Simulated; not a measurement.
A starting guess for NiSb:

```xyz
4
Lattice="3.9350 0.0000 0.0000 -1.9675 3.4078 0.0000 0.0000 0.0000 5.1360" Properties=species:S:1:pos:R:3 pbc="T T T"
Ni     0.0000     0.0000     0.0000
Ni     0.0000     0.0000     2.5680
Sb     0.0000     2.2719     1.2840
Sb     1.9675     1.1359     3.8520
```
Starting moments (μB, in the order of the atoms Ni Ni Sb Sb): 2.0 2.0 0.0 0.0.

What pressure does the unnamed program at the PBE level (PAW) find here?

2.9 GPa.

Cell and atoms are relaxed under the start's symmetry. What changes?

The volume grows by 2.5 % and the energy changes by -4 meV/atom; space group P6_3/mmc. Structure at the end of this first relaxation, on a coarse k-mesh:
```xyz
4
Lattice="3.9721 0.0000 0.0000 -1.9860 3.4399 0.0000 0.0000 0.0000 5.1657" Properties=species:S:1:pos:R:3 pbc="T T T"
Ni     0.0000     0.0000     0.0000
Ni     0.0000     0.0000     2.5829
Sb     0.0000     2.2933     1.2914
Sb     1.9860     1.1466     3.8743
```

Symmetry was held in the PBE relaxation. The workflow began spin-polarised and lost its moments. Spin–orbit coupling is left out wherever it is not named.

Potentials: the later of the program's two PAW sets.
